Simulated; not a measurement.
TiSi2 (C54 type, space group Fddd)

```
TiSi2
1.0
    0.00000     4.09011     4.24993
    2.38008     0.00000     4.24993
    2.38008     4.09011     0.00000
Si Ti
4 2
Direct
  0.66372   0.33628   0.66372
  0.33628   0.66372   0.33628
  0.58628   0.91372   0.58628
  0.91372   0.58628   0.91372
  0.00000   0.00000   0.00000
  0.25000   0.25000   0.25000
```

Scan: atom 6 (Ti, nearest neighbour Si at 2.536 Å; its periodic images, 4.7 Å or more away, move with it) is displaced along Cartesian z, direction (0.000, 0.000, 1.000) in Cartesian axes, by s. The other atoms stay.

Level of theory: PBEsol (plane waves to 420 eV, PAW, scalar-relativistic). k mesh 10×10×10 (Γ-centred), Fermi-Dirac smearing 0.05 eV. The energy includes the smearing's −TS. With partly filled bands, energies and forces of such displacements shift with the k mesh and the smearing. F∥ is the force on the atom along that direction. TiSi2 is run without spin polarisation. TiSi2 was relaxed with its symmetry unable to fall. ΔE is measured from the undisplaced structure.

| s (Å) | F∥ (eV/Å) | ΔE (meV/cell) |
|---|---|---|
| -0.510 | 10.068 | 2285 |
| -0.408 | 7.441 | ? |
| -0.306 | 5.194 | 755 |
| -0.204 | 3.269 | 325 |
| -0.102 | 1.575 | ? |
| 0.000 | 0.000 | 0 |
| 0.102 | -1.575 | ? |
| 0.204 | -3.269 | 325 |
| 0.306 | -5.194 | 755 |
| 0.408 | -7.441 | ? |
| 0.510 | -10.068 | 2285 |

**Question.** Fill in the missing entries.

**Answer.** 
- -0.408, ΔE (meV/cell): 1396
- -0.102, ΔE (meV/cell): 80
- 0.102, ΔE (meV/cell): 80
- 0.408, ΔE (meV/cell): 1396

(For displaced atoms, the force is minus the slope of the energy, and its curvature is a force constant, which sets phonon frequencies.)
